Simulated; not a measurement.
## Ra3Ge in the antiAuCu3 structure

The computed numbers are results of PBE, scalar-relativistic (no spin polarisation) in a plane-wave PAW code at 600 eV, 6×6×6 k-mesh, Gaussian smearing of 0.05 eV. The datasets are the program's generated set soft_2.

```cif
data_structure
_symmetry_space_group_name_H-M 'P 1'
_symmetry_Int_Tables_number 1
_cell_length_a 5.6938
_cell_length_b 5.6938
_cell_length_c 5.6938
_cell_angle_alpha 90.000
_cell_angle_beta 90.000
_cell_angle_gamma 90.000
_cell_volume 184.59
loop_
_atom_site_label
_atom_site_type_symbol
_atom_site_fract_x
_atom_site_fract_y
_atom_site_fract_z
_atom_site_occupancy
Ra1 Ra 0.00000 0.50000 0.50000 1
Ra2 Ra 0.50000 0.50000 0.00000 1
Ra3 Ra 0.50000 0.00000 0.50000 1
Ge1 Ge 0.00000 0.00000 0.00000 1
```

The cell came from substitution into a structure type; no database entry of this phase was matched, which doesn't show that none exists.

Which orbitals carry the states at the Fermi level, and how many states are there?

Within 0.1 eV of it: Ge 4p 50 %, Ra 7s 47 % (shares among the projected shells, which hold 61 % of the states there; no valence p shell of Ra is among them). The density of states at the Fermi level is about 2.3 states/eV per cell, averaged over 0.3 eV.

Density of states (tetrahedra, averaged over 0.5 eV; states/eV per cell of 4 atoms; energy in eV from the Fermi level):

```tsv
E (eV)	DOS
-7.10	3.0
-6.60	1.0
-6.10	0.0
-5.60	0.0
-5.10	0.0
-4.60	0.0
-4.10	0.0
-3.60	0.0
-3.10	0.0
-2.60	0.0
-2.10	2.1
-1.60	1.7
-1.10	4.2
-0.60	6.1
-0.10	2.4
0.40	4.0
0.90	5.0
1.40	4.6
1.90	7.6
2.40	3.7
2.90	4.6
3.40	6.2
3.90	6.6
4.40	6.6
4.90	7.8
5.40	5.3
5.90	6.5
```

No spin–orbit coupling, a notable omission for heavy elements.

Cost: the PBE single point behind this (4 atoms in its input) took 79 s of wall time on 2 threads (processor not recorded). The program was a development build.
